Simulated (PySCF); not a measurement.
# What different calculations give for HOZn (SMILES [OH][Zn], multiplicity 2)

```tsv
quantity	value	level	conditions
dipole moment	2.11 D	CAM-B3LYP/def2-TZVPD, PySCF	[1]
dipole moment	1.80 D	PBE/def2-TZVPD, PySCF	[2]
dipole moment	1.73 D	PBE/def2-TZVPD, PySCF	[1]
dipole moment	1.92 D	r2SCAN/def2-TZVPD, PySCF	[2]
mean static polarisability	40.0 bohr³	CAM-B3LYP/def2-TZVPD, PySCF	[1]
mean static polarisability	42.4 bohr³	PBE/def2-TZVPD, PySCF	[1]
mean static polarisability	42.7 bohr³	PBE/def2-TZVPD, PySCF	[2]
mean static polarisability	41.1 bohr³	r2SCAN/def2-TZVPD, PySCF	[2]
```

[1] gas phase, geometry PBE0-D3(BJ)/def2-TZVP. [2] gas phase, geometry B3LYP-D3(BJ)/def2-TZVP.

Levels differ between rows, so values are not all on one footing.
